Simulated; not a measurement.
According to PBEsol in a plane-wave PAW code, SiO2 in the monoclinic phase (C2/c; Si on 8f, O on 8f, O on 4e, O on 4d) relaxes to a = 8.902 Å, b = 4.944 Å, c = 8.855 Å, β = 112.2°. Si has 4 nearest neighbours from 1.61 Å (tetrahedral); O on 8f has 2 nearest neighbours from 1.62 Å (bent); O on 4e has 2 nearest neighbours from 1.62 Å (bent); O on 4d has 2 nearest neighbours from 1.61 Å (linear). Against the elements it lies at -2.81 eV/atom, with no fitted shifts.

The Kohn–Sham gap is 5.68 eV (direct). The valence maximum lies at Γ and the conduction minimum at Γ. HSE06 on the same cell gives 7.49 eV. The electron mass is 0.55 mₑ (isotropic).

The bulk modulus is 12.0 GPa. The elastic constants imply a Debye temperature near 438 K. Born charges are Si +3.36, O -1.72 to -1.66 e. Without the LO–TO term the highest mode at Γ lies at 1231 cm⁻¹.

The first step of the workflow began from a Materials Project structure, measured or hypothetical; the Crystallography Open Database files this formula in space group No. 15, but the cells were not matched. It is not the phase usual at ambient conditions (space group No. 92, 152, 154). The PBEsol relaxation kept the symmetry of its start; whether a distortion lowers the energy is not shown. The references are the lowest solids computed at this level, not always the standard phases (solids in place of the gases).

Potentials: the later of the program's two PAW sets.
